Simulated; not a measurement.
SnSb (rock salt)

```xyz
2
Lattice="0.0000 3.0196 3.0196 3.0196 0.0000 3.0196 3.0196 3.0196 0.0000" Properties=species:S:1:pos:R:3 pbc="T T T"
Sn     3.0196     3.0196     3.0196
Sb     0.0000     0.0000     0.0000
```

Calculation: LDA (plane waves to 420 eV, PAW, scalar-relativistic). DFPT wavenumbers on a 14×14×14 k mesh, in cm⁻¹ and rounded to 5; i marks imaginary ones, q is in fractions of the reciprocal vectors of the cell shown, and the three acoustic modes at Γ are left out. The program warned that its band solver left a few bands short of their tolerance. SnSb was relaxed with its symmetry unable to fall. Spin-orbit coupling is left out, though Sb is heavy.

Task: Does any mode at Γ, L = (0.5, 0.0, 0.0), X = (0.5, 0.5, 0.0) come out imaginary?

Result: No imaginary mode at these points (lowest 25 cm⁻¹ at X = (0.5, 0.5, 0.0)); other wave vectors were not tested.

Task: List the wavenumbers at Γ, L = (0.5, 0.0, 0.0), X = (0.5, 0.5, 0.0), with degeneracies.

Result: 
```
q                              wavenumbers (cm⁻¹)
-------------------  ----------------------------
Γ                                         85 (×3)
L = (0.5, 0.0, 0.0)  105 (×2), 105 (×2), 120, 135
X = (0.5, 0.5, 0.0)     25 (×2), 45, 95 (×2), 135
```
